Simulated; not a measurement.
TaTe:
```
CELL_PARAMETERS angstrom
      0.00000     2.81098     2.81098
      2.81098     0.00000     2.81098
      2.81098     2.81098     0.00000
ATOMIC_POSITIONS crystal
  Ta 0.00000 0.00000 0.00000
  Te 0.50000 0.50000 0.50000
```

Relaxed with PBEsol. Special points in fractions of this cell's reciprocal vectors: Γ (0.000, 0.000, 0.000); X (0.500, 0.000, 0.500); U (0.625, 0.250, 0.625); K (0.375, 0.375, 0.750); L (0.500, 0.500, 0.500); W (0.500, 0.250, 0.750).

Question: List the band energies nearest the Fermi level at these points for DFT-PBEsol with PAW potentials.

Answer: In eV from the Fermi level; about four levels below and three above (degenerate sets whole), none deeper than 8.9 eV; … stands for higher levels left out; points with the same levels are listed once.

| k | below | above |
|---|---|---|
| Γ | -1.58 -1.58 -1.58 -1.06 -1.06 | 2.26 5.84 … |
| X | -3.63 -3.63 -3.23 -0.39 -0.15 | 1.14 1.14 2.92 |
| U | -6.13 -5.95 -4.43 -1.69 | 0.68 0.80 1.19 |
| L | -8.05 -5.00 -5.00 | 0.36 0.36 0.50 |
| W | -5.63 -5.63 -0.22 -0.11 -0.11 | 1.14 1.74 6.54 |

Space group Fm-3m (rock salt). The start of the workflow was typed in or built on a structure type; neither database checked (COD, Materials Project) lists it. Its standing as an ambient phase is unchecked. The PBEsol relaxation kept the symmetry of its start. At this level the phase is mechanically unstable. No spin polarisation was allowed. With an odd number of electrons in the cell and no spin polarisation, the count alone makes it a metal. Scalar-relativistic: spin–orbit coupling is off unless named, which matters more the heavier the elements.

Potentials: the later of the program's two PAW sets.
